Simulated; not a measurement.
# IrRu: stable or not

It was relaxed at this level from a Materials Project cell.

These are results of DFT PBE, scalar-relativistic, plane waves, PAW, not measurements. Cutoff 420 eV, Γ-centred 24×24×14 mesh (2-atom cell), Gaussian smearing of 0.10 eV, no spin polarisation.

```
Ru Ir
1.0
     2.73849    0.00000    0.00000
    -1.36925    2.37161    0.00000
     0.00000    0.00000    4.35260
Ru Ir
1 1
Direct
  0.66667 0.33333 0.00000
  0.00000 0.00000 0.50000
```

The zero of energy is the elements' standard structures at the same level; no fitted shifts are applied.

Question: These tests were run: energy against the elements; random kick, then relaxation without symmetry; phonons at Γ. What do they show?

Answer:

```
                                         test                        result
                  energy against the elements                 −0.03 eV/atom
random kick, then relaxation without symmetry                       returns
                                 phonons at Γ  lowest optical mode 163 cm⁻¹
```

It fails none of these tests outright. Competing phases weren't compared here. Phonons away from Γ weren't computed. Undecided within the accuracy: energy against the elements.

The k mesh leaves some 4 meV/atom of noise in the energy of each metallic cell. These runs have no spin–orbit coupling, which can matter for Ir. The kick test ran on a coarse mesh. The run for the phonons used a 24×24×14 k mesh and Fermi–Dirac smearing of 0.15 eV.

Wall-clock times, where recorded: PBE single point (2 runs, 2 atoms), 0.77 to 3 s each; PBE cell relaxation (2 runs, 2 atoms), 4.9 to 97 s each; PBE phonon run, 4.8 min. They ran on one thread of Intel Xeon 6975P-C (Granite Rapids). Launch command: `dft run input.yaml --threads 1 --pin off --max-ram 2560MiB --backend cpu --events-out ev --progress --plain --runs-dir out`. This isn't a like-for-like benchmark. The hosts were shared, so the times are rough. The program was a development build.
